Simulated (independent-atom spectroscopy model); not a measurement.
## CaCd₂Au₄: X-ray fluorescence

Material: CaCd₂Au₄, density 12.252 g/cm³ (from a DFT-relaxed cell). Calculated with the Sherman equation for a thick sample under monochromatic light: primary fluorescence only, ideal detector. Only a fixed set of main lines is modelled (Kα, Kβ; from Sc Lℓ, Lη, Lα, Lβ1-4,6,15, Lγ1-3; from Gd Mα and Mβ, which are rough), and Siegbahn partners within 80 eV are merged at their weighted mean. Lines under 1 keV or 0.3 % are left out.

Conditions: 17.479 keV photons, incidence 45°, take-off 45° from the surface.

```
energy (keV)  assignment  relative intensity  depth (μm)
       2.121    Au Mα1,2                 3.0        0.51
       2.203       Au Mβ                 1.9        0.55
       8.494       Au Lℓ                 4.5         2.1
       9.628      Au Lα2                11.2         2.6
       9.713      Au Lα1               100.0         2.7
      10.309       Au Lη                 1.8         2.9
      11.160      Au Lβ6                 1.7         3.2
      11.205      Au Lβ4                 6.9         3.2
      11.443      Au Lβ1                78.2         3.3
      11.583   Au Lβ2,15                26.4         3.4
      11.610      Au Lβ3                 8.3         3.4
      13.382      Au Lγ1                13.0         2.8
      13.709      Au Lγ2                 1.6         2.9
      13.807      Au Lγ3                 1.7         2.5
```

The depth is the 1/e sampling depth of each line in this geometry.

No peak is listed for Ca, Cd: its lines are not excited, lie outside the range or fall under the cut.
